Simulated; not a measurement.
Task: Each is relaxed and computed with r²SCAN (plane waves, PAW). Which is the only one with a gap?
A) LiCoAs, P4/nmm (Li on 2c, Co on 2a, As on 2c)
B) SrSnP, P4/nmm (Sr on 2c, Sn on 2c, P on 2c)
C) LaSiRu, P4/nmm (La on 2c, Si on 2c, Ru on 2a)
D) BiBrO, P4/nmm (Bi on 2c, Br on 2c, O on 2a)

Result: D, BiBrO, P4/nmm (Bi on 2c, Br on 2c, O on 2a). BiBrO: gap 2.63 eV (indirect); SrSnP: metal; LiCoAs: metal; LaSiRu: metal. Standing as an ambient phase not checked: BiBrO, P4/nmm (Bi on 2c, Br on 2c, O on 2a); SrSnP, P4/nmm (Sr on 2c, Sn on 2c, P on 2c); LiCoAs, P4/nmm (Li on 2c, Co on 2a, As on 2c); LaSiRu, P4/nmm (La on 2c, Si on 2c, Ru on 2a). Weakly bound layers, chains or molecules computed without a dispersion correction, so cells and soft constants are ill determined: BiBrO, P4/nmm (Bi on 2c, Br on 2c, O on 2a). All cells were relaxed under the symmetry of their starts (and spin orders); stability against distortions was not tested throughout. Rows with no word on spin ran without spin polarisation. Scalar-relativistic: spin–orbit coupling is off unless named, which matters more the heavier the elements.

Potentials: the later of the program's two PAW sets.
